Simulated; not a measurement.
Crystals of one structure type (CsCl type) and one family of elements, relaxed and computed with PBE in a plane-wave PAW code.

| crystal | V (Å³/atom) | B₀ by P(V) fit (GPa) |
|---|---|---|
| RbCl | 32.04 | 16.5 |
| RbBr | 36.96 | ? |
| CsCl | 37.21 | 14.4 |
| CsI | 50.81 | 9.9 |

Fit a straight line to ln B₀ against ln V and predict the withheld value.

Least squares on the 3 shown rows: ln B₀ = -1.12 × ln V + (6.699), with a scatter of 1 %. For RbBr this gives 14.2. The run itself gave 13.9, close to the line. With two parameters fitted to three points, the scatter understates the uncertainty of the prediction, so this small difference shows no special behaviour of RbBr.

Not the usual ambient phase: RbCl and RbBr, CsCl type (both have the rock-salt structure at ambient conditions). All cells were relaxed under the symmetry of their starts (and spin orders); stability against distortions was not tested throughout. Scalar-relativistic: spin–orbit coupling is off unless named, which matters more the heavier the elements.

Potentials: the later of the program's two PAW sets.
